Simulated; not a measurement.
⁶³Cu nuclear quadrupole resonance in LuCu₃S₃

Cell: a Materials Project structure (computed, not necessarily an observed phase), taken as it stands.

Space group R-3:H (No. 148); a = 6.6025, c = 18.7666 Å, γ = 120.00°.

```csv
site,Wyckoff,site symmetry,x,y,z
Lu,6c,3.,0.0000,0.0000,0.8336
Cu,18f,1,0.3388,0.3387,0.6237
S,18f,1,0.3340,0.3352,0.4182
```

One atom of each set is listed; the run and its k-mesh use a cell of 14 atoms with edges of 7.33, 7.33, 7.33 Å.

Level of theory: DFT, r2SCAN, plane waves and PAW, scalar-relativistic, 500 eV cutoff, Γ-centred 5×5×5 k-points, Fermi–Dirac smearing 0.02 eV.

⁶³Cu: I = 3/2, Q = -220.0 mb (year-2017 value). Static lattice, zero field.

(1) Predict the zero-field ⁶³Cu lines of each site.

(2) And for ⁶⁵Cu (I = 3/2, Q = -204.0 mb) on Cu?

Results:

(1) For I = 3/2 there is one line, ν = (|C_Q|/2)(1 + η²/3)^½.

| site | atoms | V_zz (10²¹ V/m²) | C_Q (MHz) | η | line frequencies (MHz) |
| --- | --- | --- | --- | --- | --- |
| Cu | 6 | 1.22 | -6.51 | 0.73 | 3.53 |

(2) C_Q scales with Q to -6.04 MHz, with lines at 3.28 MHz.

Time and hardware: the run behind this (14 atoms in its input) took 2.6 min (wall time) on one thread of Arm Neoverse V1. Command: `dft run input.yaml --threads 1 --pin off --max-ram 2560MiB --backend cpu --events-out ev --progress --plain --runs-dir out`. The host was shared, so the time is rough. The program was a development build.
